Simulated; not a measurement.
A geometry of BaTiO3 away from equilibrium: step 3 of the relaxation of a relaxed BaTiO3 cell with every coordinate shifted by Gaussian noise of σ = 0.2 Å. Level of theory: PBEsol (plane waves to 420 eV, PAW, scalar-relativistic). Γ-centred k-mesh 6×6×6 on the run's cell (coarser than for final values), Fermi–Dirac smearing 0.05 eV.

```yaml
crystal:
  lattice:
    - [3.94683, -0.00051, -0.00716]
    - [-0.00051, 3.94842, 0.00049]
    - [-0.00716, 0.00049, 3.94602]
  atoms:
    - { symbol: Ba, position: [0.01322, 0.98978, 0.98635] }
    - { symbol: Ti, position: [0.52542, 0.48852, 0.49699] }
    - { symbol: O, position: [0.98091, 0.49347, 0.47124] }
    - { symbol: O, position: [0.48696, 0.49027, 0.96113] }
    - { symbol: O, position: [0.49930, 0.99387, 0.46431] }
```

**Question.** Give the Cartesian forces on all atoms (eV/Å).

**Answer.** 
```csv
atom,Fx,Fy,Fz
Ba1,-0.12,0.02,-0.10
Ti2,-0.58,-0.01,-0.34
O3,0.77,0.00,-0.04
O4,0.08,0.05,0.37
O5,-0.15,-0.06,0.11
```

**Question.** What is the pressure?

**Answer.** +6.9 GPa, compression positive.

**Question.** How far above the relaxed end point is this geometry?

**Answer.** 0.01 eV/atom; the path ends in R3m (No. 160).

No spin polarisation in the result.

Of the parent cell (Pm-3m (No. 221)): This is a high-temperature form of BaTiO3; at low temperature it distorts.

The first start was generated by placing the elements on the sites of a structure type. A measured structure of BaTiO3 has the same space group, R3m (No. 160); the sites were not compared with it. Another known form has space group No. 99.
